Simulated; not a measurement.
Li (bcc (W type), Im-3m) at seven volumes, plane-wave PAW PBEsol, scaled uniformly. One row is withheld.

```csv
V (Å³/atom),P (GPa)
18.430,1.51
19.038,0.94
19.646,0.44
20.253,0.00
20.861,-0.38
21.468,?
22.076,-1.02
```

Task: Fit the shown pressures and predict the withheld one.

Result: P = (3/2)B₀(x^(7/2) − x^(5/2))[1 + (3/4)(B′ − 4)(x − 1)] with x = (V₀/V)^(2/3). Least squares on the six rows gives V₀ = 20.256 Å³/atom, B₀ = 13.7 GPa, B′ = 3.32. At V = 21.468, x = 0.9620 and P = -0.72 GPa. The run itself gave -0.72 GPa.

The cell was relaxed with PBEsol under the symmetry of its start; phonons on a q-mesh show no instability.

Potentials: the earlier of the program's two PAW sets. The files were generated under PBE; for other functionals the program regenerates the frozen cores, and for LDA and PBEsol the local potential too.
